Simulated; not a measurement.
The start is a relaxed ZnAu cell displaced along its unstable phonon at q = (½, ½, 0) of its primitive reciprocal cell (28i cm⁻¹), largest move 0.15 Å. The cell and all atomic positions are relaxed at zero pressure with PBE (plane waves to 420 eV, PAW, scalar-relativistic). First-step values are on the input's coarse k-mesh.

Input (later rounds restart from its end on a renewed k-mesh):
Input:
```yaml
crystal:
  lattice:
    - [6.9938003262, 0, 0]
    - [3.4969001631, 3.4969001631, 0]
    - [0, 0, 5.4887292425]
  atoms:
    - { symbol: Au, position: [0.2436955977, 0.0309045873, 0.8427606558] }
    - { symbol: Au, position: [0.7563044023, -0.0309045873, 0.8427606558] }
    - { symbol: Au, position: [0.7436955977, 0.4817042173, 0.1572393442] }
    - { symbol: Au, position: [0.2563044023, 0.5182957827, 0.1572393442] }
    - { symbol: Zn, position: [0.2424701583, 0.0369117703, 0.3582108378] }
    - { symbol: Zn, position: [0.7575298417, -0.0369117703, 0.3582108378] }
    - { symbol: Zn, position: [0.7424701583, 0.478147913, 0.6417891622] }
    - { symbol: Zn, position: [0.2575298417, 0.521852087, 0.6417891622] }
basis: { ecutwfc: 420, ecutrho_ratio: 4, xc_grid: 2, fft_grid_basis: typed }
kpoints: { mp_grid: { grid: [9, 9, 6] } }
hamiltonian:
  xc: pbe
  dispersion: none
  pseudopotentials: { kind: paw }
scf: { occupations: { method: fermi_dirac, width: 0.05 } }
relax: { f_tol: 0.01, max_steps: 100, cell: { stress_tol: 0.02 } }
output: { forces: true, stress: true }
```

| Property | Result |
|---|---|
| Largest initial force | 0.06 eV/Å, on Au1, Au2, Au3, Au4 (atoms numbered as listed) |
| Energy released | 0.01 eV/atom |
| Volume change | -1.3 %, from 16.78 to 16.55 Å³/atom |
| Shortest distances (start → end) | The closest pairs of elements (up to four, under 3.6 Å), start → end: Au–Zn 2.66 → 2.67 Å; Zn–Zn 2.92 → 2.95 Å; Au–Au 3.02 → 3.02 Å |
| Band gap at the end | zero (metallic) |
| Optimiser moves | 12 |

Relaxed structure:

Space group Pbcm (No. 57); a = 5.5051 Å, b = 5.0489 Å, c = 4.7644 Å, α = 90.00°, β = 90.00°, γ = 90.00°

```
atom  site  symmetry       x       y       z
----  ----  --------  ------  ------  ------
Au      4d       ..m  0.1595  0.9402  0.2500
Zn      4d       ..m  0.3560  0.4298  0.2500
```

Final values are on a 9×9×10 k-mesh of the relaxed cell. No spin polarisation in the result.

The run could not lose the symmetry of its start, so the end can be a saddle point.

The relaxed structure here is a generated cell of ZnAu: the first start was made by placing the elements on the sites of a structure type, and the end was not matched to a known phase here, so it may be hypothetical. Known forms of ZnAu include space group No. 221.
